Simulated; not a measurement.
ZrSi2 (C49 type, space group Cmcm)

```yaml
crystal:
  lattice:
    - [1.84434, -7.42919, 0.00000]
    - [1.84434, 7.42919, 0.00000]
    - [0.00000, 0.00000, 3.66679]
  atoms:
    - { symbol: Si, position: [0.94827, 0.05173, 0.75000] }
    - { symbol: Si, position: [0.05173, 0.94827, 0.25000] }
    - { symbol: Si, position: [0.24981, 0.75019, 0.75000] }
    - { symbol: Si, position: [0.75019, 0.24981, 0.25000] }
    - { symbol: Zr, position: [0.60584, 0.39416, 0.75000] }
    - { symbol: Zr, position: [0.39416, 0.60584, 0.25000] }
```

Scan: atom 4 (Si, nearest neighbour Si at 2.601 Å; its periodic images, 3.7 Å or more away, move with it) is displaced along Cartesian x, direction (1.000, 0.000, 0.000) in Cartesian axes, by s. The other atoms stay.

The numbers are results of r2SCAN (plane waves to 500 eV, PAW, scalar-relativistic), not measurements. k mesh 11×11×10 (Γ-centred), Fermi-Dirac smearing 0.05 eV. The energy includes the smearing's −TS. With partly filled bands, energies and forces of such displacements shift with the k mesh and the smearing. Relaxed ZrSi2 has the space group of a phase filed in the COD or a table of measured cells, and wasn't matched to it further. ZrSi2 is run without spin polarisation. ZrSi2 was relaxed with its symmetry unable to fall. ΔE is measured from the undisplaced structure. The last digit holds for this mesh only.

| s (Å) | ΔE (meV/cell) |
|---|---|
| -0.520 | 782.3 |
| -0.416 | 474.6 |
| -0.312 | 254.2 |
| -0.208 | withheld |
| -0.104 | 26.6 |
| 0.000 | 0.0 |
| 0.104 | 26.6 |
| 0.208 | withheld |
| 0.312 | 254.2 |
| 0.416 | 474.6 |
| 0.520 | 782.3 |

Question: Fit an even polynomial form (powers 2, 4, 6) to the given rows and predict ΔE at s = -0.208.

Answer: Least squares on the 9 given rows: ΔE = (2427)·s² + (1998)·s⁴ + (-1012)·s⁶, in meV/cell with s in Å; root-mean-square residual 0.06 meV/cell. At -0.208 the fit gives 108.7 meV/cell; the calculation gives 108.8 meV/cell, so the interpolation is off by -0.1 (-0.1 %). The quadratic term alone would give 105.0 meV/cell.

(A displaced cell: forces are minus the slopes of the energy, force constants its curvatures, and phonons follow from these.)
